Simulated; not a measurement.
This input for PaGe (space group Fm-3m, from a cell of ThGe) was spoiled on purpose:

```yaml
crystal:
  lattice:
    - [0.0, 2.9182688415, 2.9182688415]
    - [2.9182688415, 0.0, 2.9182688415]
    - [2.9182688415, 2.9182688415, 0.0]
  atoms:
    - { symbol: Pa, position: [0.5, 0.5, 0.5], spin: 2.0 }
    - { symbol: Ge, position: [0.0, 0.0, 0.0] }
basis:
  ecutwfc: 500
  ecutrho_ratio: 4
kpoints:
  mp_grid: { grid: [10, 10, 10] }
hamiltonian:
  xc: r2scan
  hubbard: { sites: [{ species: Pa, l: g, u_eff: 4.0 }] }
scf:
  occupations: { method: gaussian, width: 0.05 }
  max_iter: 100
output:
  forces: true
  stress: true
magnetization:
  spin_polarized: true
```

Launched as:
```sh
dft run input.yaml --threads 2 --pin off --max-ram 3072MiB --backend cpu --events-out ev --progress --plain --runs-dir out
```

Question: What is wrong with it?

Answer: A U on a shell that isn't there. Against the sound input: hamiltonian.hubbard: {"sites": [{"species": "Pa", "l": "g", "u_eff": 4.0}]} (the cap on iterations is only a precaution).

What the program printed:

```
Error: YAML parse error: error: line 16 column 12: hamiltonian.hubbard: unknown variant `g`, expected one of `s`, `p`, `d`, `f`
  --> <input>:16:12
   |
```

The input was refused before any iteration. Cost: 0.02 s on 2 threads of Arm Neoverse N1 (shared host), peak memory 0.07 GiB. The run before the change (r²SCAN, 500 eV, 10×10×10 mesh) gave:

```tsv
run	P (GPa)	gap on the mesh (eV)	cell moment (μB)	largest force component (eV/Å)
sound	0.0	metal	0.00	0.000
```

The two runs also differ in their start: the sound one had the moments 0.05, 0.00 μB typed, and went on from the state of an earlier run.

The start was a prototype's sites filled with these elements, not a measured cell.

Of that run: The run wasn't fully tested for a lower electronic state.
